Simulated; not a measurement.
Calculated with an electronic-structure code: Ga$_{6}$B$_{3}$Sb, relaxation

Input:

```yaml
crystal:
  lattice:
    - [4.112186, 2.885349, 0.0]
    - [4.112186, -2.885349, 0.0]
    - [2.025258, 0.0, -7.243886]
  atoms:
    - { symbol: B, position: [0.709, 0.291, 0.5] }
    - { symbol: B, position: [0.308, 0.196, 0.306] }
    - { symbol: B, position: [0.804, 0.692, 0.694] }
    - { symbol: Sb, position: [0.0, 0.0, 0.0] }
    - { symbol: Ga, position: [0.395, 0.313, 0.451] }
    - { symbol: Ga, position: [0.687, 0.605, 0.549] }
    - { symbol: Ga, position: [0.498, 0.086, 0.124] }
    - { symbol: Ga, position: [0.914, 0.502, 0.876] }
    - { symbol: Ga, position: [0.793, 0.023, 0.684] }
    - { symbol: Ga, position: [0.977, 0.207, 0.316] }
  symmetry: { tolerance: 0.0003 }
kpoints:
  mp_grid: { grid: [4, 4, 3], shift: [0, 0, 0] }
magnetization:
  spin_polarized: false
scf:
  occupations: { method: fermi_dirac }
  lower_state_search: "off"
hamiltonian:
  pseudopotentials: { kind: paw }
  xc: r2scan
basis:
  ecutwfc: 500
  fft_grid_basis: typed
relax:
  max_steps: 40
  cell: { p_target: 0.0 }
output:
  forces: true
  stress: true
  eigenvalues: true
  populations: true
  elf: true
  write_potential: true
  volumetric_format: npy
  dos:
    e_range: [-12, 8]
    de: 0.05
    projected: { site_lists: { B: [B], Ga: [Ga], Sb: [Sb] } }
  bader: false
checkpoint:
  read: saved_state
```

Run with:

```bash
dft run input.yaml --threads 2 --pin off --max-ram 3584MiB --backend cpu --events-out ev --progress --plain --runs-dir out
```

Origin of the cell: a known structure type with other elements, at an estimated volume, so it need not be a known compound.

The smearing width isn't typed, so it takes its default of 0.1 eV.

The saved state is a converged single point of the same cell.

Output (shortened):

```
Pseudopotentials: kind: paw
Pseudopotential: B, paw, valence charge 3, recommended cutoff 500 eV (meta_gga), B.paw
Pseudopotential: Sb, paw, valence charge 15, recommended cutoff 500 eV (meta_gga), Sb.paw
Pseudopotential: Ga, paw, valence charge 13, recommended cutoff 500 eV (meta_gga), Ga.paw
Functional definition: r2SCAN
  exchange = r2scan_x(k0 = k0, k1 = k1, a1 = a1)
  correlation = r2scan_c
Crystal: 10 atoms, lattice volume = 171.899 Å³
Basis set: ecut = 500 eV, 4375 PW (Γ), exchange–correlation on 160×160×240 points (64 copies of the dense FFT grid, shifted against one another)
Bands: 62, of which v1, the nominal top of the filled ones, is band 51 counted from 1 (50 counted from 0)
Symmetry: 2 space group operations
[… 12 lines left out …]
Initial density: read from a saved state, or passed on in memory by an earlier SCF of this step, an earlier step, the calling program or the single point that the run made first
Functional: x = r2scan, c = r2scan; τ floored in thin density (d = 2e-4 eV/Å³)
SCF iter   1: F=-29685.592128 eV  HF=-29685.588268 eV  Δρ=1.55e-3  dr2=5.86e-3  dr2_τ=5.83e-4
SCF iter   2: F=-29685.594949 eV  HF=-29685.595647 eV  Δρ=5.63e-4  dr2=1.02e-3  dr2_τ=3.41e-5
SCF iter   3: F=-29685.595385 eV  HF=-29685.595507 eV  Δρ=2.09e-4  dr2=1.59e-4  dr2_τ=2.90e-6
SCF iter   4: F=-29685.595468 eV  HF=-29685.595479 eV  Δρ=6.27e-5  dr2=1.61e-5  dr2_τ=1.45e-7
SCF iter   5: F=-29685.595526 eV  HF=-29685.595527 eV  Δρ=2.51e-5  dr2=9.17e-7  dr2_τ=1.86e-8
SCF iter   6: F=-29685.595527 eV  HF=-29685.595527 eV  Δρ=7.90e-6  dr2=1.20e-7  dr2_τ=5.20e-9
SCF iter   7: F=-29685.595527 eV  HF=-29685.595527 eV  Δρ=2.23e-6  dr2=7.05e-9  dr2_τ=3.97e-10
relax step   1: F+E_penalty+E_count = -29685.595527 eV  Δ(F+E_penalty+E_count) = +0.000e0 eV  max|allowed force component| = 8.869e0 eV/Å  Δτ_max = 0.0000 Å  P = +61.719 GPa  Ω = 171.899 Å³ […]
relax step   2: F+E_penalty+E_count = -29693.981191 eV  Δ(F+E_penalty+E_count) = -8.386e0 eV  max|allowed force component| = 5.267e0 eV/Å  Δτ_max = 0.0865 Å  P = +35.130 GPa  Ω = 190.762 Å³ […]
relax step   3: F+E_penalty+E_count = -29699.651774 eV  Δ(F+E_penalty+E_count) = -5.671e0 eV  max|allowed force component| = 2.212e0 eV/Å  Δτ_max = 0.1152 Å  P = +15.790 GPa  Ω = 208.990 Å³ […]
relax step   4: F+E_penalty+E_count = -29702.083605 eV  Δ(F+E_penalty+E_count) = -2.432e0 eV  max|allowed force component| = 6.915e-1 eV/Å  Δτ_max = 0.1301 Å  P = +4.968 GPa  Ω = 222.111 Å³ […]
relax step   5: F+E_penalty+E_count = -29703.148585 eV  Δ(F+E_penalty+E_count) = -1.065e0 eV  max|allowed force component| = 5.767e-1 eV/Å  Δτ_max = 0.1981 Å  P = +1.166 GPa  Ω = 219.445 Å³ […]
relax step   6: F+E_penalty+E_count = -29704.058688 eV  Δ(F+E_penalty+E_count) = -9.101e-1 eV  max|allowed force component| = 6.062e-1 eV/Å  Δτ_max = 0.1963 Å  P = -1.607 GPa  Ω = 214.185 Å³ […]
relax step   7: F+E_penalty+E_count = -29704.846281 eV  Δ(F+E_penalty+E_count) = -7.876e-1 eV  max|allowed force component| = 5.823e-1 eV/Å  Δτ_max = 0.1450 Å  P = -1.220 GPa  Ω = 207.550 Å³ […]
[… 27 lines left out …]
relax step  35: F+E_penalty+E_count = -29705.721092 eV  Δ(F+E_penalty+E_count) = -1.941e-2 eV  max|allowed force component| = 5.275e-2 eV/Å  Δτ_max = 0.0564 Å  P = +0.007 GPa  Ω = 184.027 Å³ […]
relax step  36: F+E_penalty+E_count = -29705.742476 eV  Δ(F+E_penalty+E_count) = -2.138e-2 eV  max|allowed force component| = 9.566e-2 eV/Å  Δτ_max = 0.0742 Å  P = -0.355 GPa  Ω = 185.919 Å³ […]
relax step  37: F+E_penalty+E_count = -29705.785007 eV  Δ(F+E_penalty+E_count) = -4.253e-2 eV  max|allowed force component| = 1.550e-1 eV/Å  Δτ_max = 0.0858 Å  P = -0.290 GPa  Ω = 186.355 Å³ […]
relax step  38: F+E_penalty+E_count = -29705.830169 eV  Δ(F+E_penalty+E_count) = -4.516e-2 eV  max|allowed force component| = 2.373e-1 eV/Å  Δτ_max = 0.1151 Å  P = -0.278 GPa  Ω = 185.903 Å³ […]
relax step  39: F+E_penalty+E_count = -29705.890649 eV  Δ(F+E_penalty+E_count) = -6.048e-2 eV  max|allowed force component| = 2.042e-1 eV/Å  Δτ_max = 0.1924 Å  P = +0.324 GPa  Ω = 182.459 Å³ […]
relax step  40: F+E_penalty+E_count = -29705.921460 eV  Δ(F+E_penalty+E_count) = -3.081e-2 eV  max|allowed force component| = 1.033e-1 eV/Å  Δτ_max = 0.1203 Å  P = -0.006 GPa  Ω = 181.646 Å³ […]
Error: variable-cell relaxation did not converge after 40 `relax_step` rows, as none of its last 1 fresh-basis SCF(s) at a relaxed cell met both thresholds with a finite energy. The last miss […]
SCF 40 converged in 12 iterations: F = -29705.921460 eV  dr2 = 2.56e-11
Step failed. What follows is not a result of the run: it is the report of the last solve that finished, which converged after 12 SCF iterations.
Free energy (F): -29705.921460 eV
Harris-Foulkes:  -29705.921460 eV  (|F-HF|=1.46e-11)
Internal energy: -29705.821124 eV  (E = F + TS)
E sigma→0 (E₀):  -29705.871292 eV
Entropy (-TS):   -0.100336 eV (-10.034 meV/atom)
Fermi energy:    8.095496 eV
[… 24 lines left out …]
  atom   7  Ga     0.009077    -0.039719    -0.060033
  atom   8  Ga    -0.009077    -0.039719     0.060033
  atom   9  Ga    -0.103320     0.048843     0.090493
  atom  10  Ga     0.103320     0.048843    -0.090493
  max |Σ_I F_I| component: 2.66e-6 eV/Å
--- Stress (GPa, compression-positive) ---
       -0.369460       0.000000      -0.219553
        0.000000       0.254365      -0.000000
       -0.219553      -0.000000      -0.045014
  P = ⅓ Tr σ = -0.0534 GPa (-0.534 kbar)
End of that report.
```

The calculation stopped without meeting its thresholds.

Caveats: no spin-orbit coupling, though heavy elements are present; the given cell is far from equilibrium, with atoms too close or a volume far off; the k mesh is coarse if the cell is a metal.

It ran for 23 min on 2 threads of Arm Neoverse V2, with other jobs on the host, peak memory 1 GiB, from a saved density.
